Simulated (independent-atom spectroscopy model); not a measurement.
## X-ray reflectivity of Hf / Ag / SiO₂

Model calculation of the specular X-ray reflectivity by Parratt recursion with Névot-Croce roughness and Henke factors; no beam divergence or background; θ is the grazing angle of incidence, not 2θ. Photon energy 8047.8 eV; layers from the top.

| layer | density (g/cm³) | thickness (nm) | roughness of its top (nm) |
| --- | --- | --- | --- |
| Hf | 12.63 | 27.9 | 0.37 |
| Ag | 10.4 | 13.5 | 0.52 |
| SiO₂ | 2.2 | substrate | 0.83 |

```
θ (°)  log₁₀ R
 0.07    -0.01
 0.09    -0.01
 0.11    -0.02
 0.13    -0.02
 0.15    -0.03
 0.17    -0.03
 0.19    -0.03
 0.21    -0.04
 0.23    -0.04
 0.25    -0.05
 0.27    -0.05
 0.29    -0.06
 0.31    -0.07
 0.33    -0.08
 0.35    -0.09
 0.37    -0.11
 0.39    -0.13
 0.41    -0.17
 0.43    -0.24
 0.45    -0.42
 0.47    -0.62
 0.49    -0.87
 0.51    -0.88
 0.53    -1.10
 0.55    -1.34
 0.57    -1.19
 0.59    -1.30
 0.61    -1.69
 0.63    -1.61
 0.65    -1.48
 0.67    -1.68
 0.69    -2.04
 0.71    -1.88
 0.73    -1.73
 0.75    -1.89
 0.77    -2.30
 0.79    -2.25
 0.81    -2.00
 0.83    -2.02
 0.85    -2.32
 0.87    -2.62
 0.89    -2.37
 0.91    -2.23
 0.93    -2.35
 0.95    -2.69
 0.97    -2.75
 0.99    -2.50
 1.01    -2.45
 1.03    -2.64
 1.05    -2.99
 1.07    -2.92
 1.09    -2.68
 1.11    -2.66
 1.13    -2.86
 1.15    -3.17
 1.17    -3.09
 1.19    -2.89
 1.21    -2.88
 1.23    -3.08
 1.25    -3.32
```

The reflectivity stays below one half from 0.45° on. Away from its ends the grid shows 8 minima deeper than 0.02 in log₁₀ R, and log₁₀ R is -3.3 at 1.25°.
